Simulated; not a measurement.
# La2TiF: balancing the decomposition

Theory: DFT PBE, scalar-relativistic, plane waves, PAW. Settings: cutoff 420 eV, Γ-centred meshes spaced at most about 0.3 Å⁻¹, and about 0.25 Å⁻¹ or finer for metals (2π included), Gaussian smearing. No spin polarisation.

Formation energies are uncorrected and refer to the elements' standard structures at the same level (F₂ as a molecule).

All energies are static (0 K, no zero-point motion). In La2TiF P4/mmm an odd number of electrons in the primitive cell allows no gap without spin; a larger cell or a magnetic state could open one.

A trial structure of La2TiF (reached from: Fe2PtRh type (P4/mmm); relaxed: space group P4/mmm (No. 123), a = 3.325 Å, c = 8.516 Å) has a formation energy of -0.791 eV/atom. At its composition the lowest mixture among the elements and 5 reference phases computed alike (others may be missing) consists of these:

```
       phase             source  ΔE_f (eV/atom)
  La (solid)            element           0.000
  Ti (solid)            element          -0.005
LaF3 (P-3c1)  Materials Project          -4.139
```

The lowest database cell of Ti (-0.005) lies slightly below the reference, hence the non-zero entry.

Question: Write the balanced decomposition and find its energy per atom, per formula unit and per mole of formula units.

Answer: Balancing La, Ti and F gives 3 La2TiF → 5 La + 3 Ti + LaF3. The left side holds 12 atoms, and the products take 5/12 (La), 3/12 (Ti) and 4/12 (LaF3) of them. The mixture therefore lies at 5/12 × (0.000) + 3/12 × (-0.005) + 4/12 × (-4.139) = -1.381 eV/atom. The reaction energy is -1.381 − (-0.791) = -0.590 eV/atom. Times 4 atoms that is -2.360 eV per La2TiF, and times 96.485 it is -228 kJ per mole of La2TiF. Decomposition is downhill, so the trial structure is unstable against this mixture.
